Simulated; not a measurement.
Here is the system:

CdSe:
```cif
data_Cd2Se2
_chemical_formula_sum 'Cd2 Se2'
_space_group_name_H-M_alt 'P63mc'
_space_group_IT_number 186
_space_group_name_Hall 'P 6c -2c'
_cell_length_a 4.34825
_cell_length_b 4.34825
_cell_length_c 7.08791
_cell_angle_alpha 90.000
_cell_angle_beta 90.000
_cell_angle_gamma 120.000
loop_
_atom_site_label
_atom_site_type_symbol
_atom_site_symmetry_multiplicity
_atom_site_Wyckoff_symbol
_atom_site_fract_x
_atom_site_fract_y
_atom_site_fract_z
_atom_site_occupancy
Cd1 Cd 2 b 0.66667 0.33333 0.00062 1
Se1 Se 2 b 0.33333 0.66667 0.12458 1
```

This is the HSE06-relaxed structure.

### Question
All from HSE06 in a plane-wave PAW code, unless another level is named. Estimate the band gap.

### Answer
1.53 eV (direct).

### Question
And the gap with spin–orbit coupling?

### Answer
1.40 eV (at the special points and the edges found without it).

### Question
And the valence-band maximum?

### Answer
at Γ.

Space group P6_3mc (wurtzite). The HSE06 relaxation kept the symmetry of its start. The hybrid was solved on a coarse mesh, the path and, where they were found, the r²SCAN edge points; its band edges are the extreme levels among these. Scalar-relativistic: spin–orbit coupling is off unless named, which matters more the heavier the elements.

Potentials: the later of the program's two PAW sets.
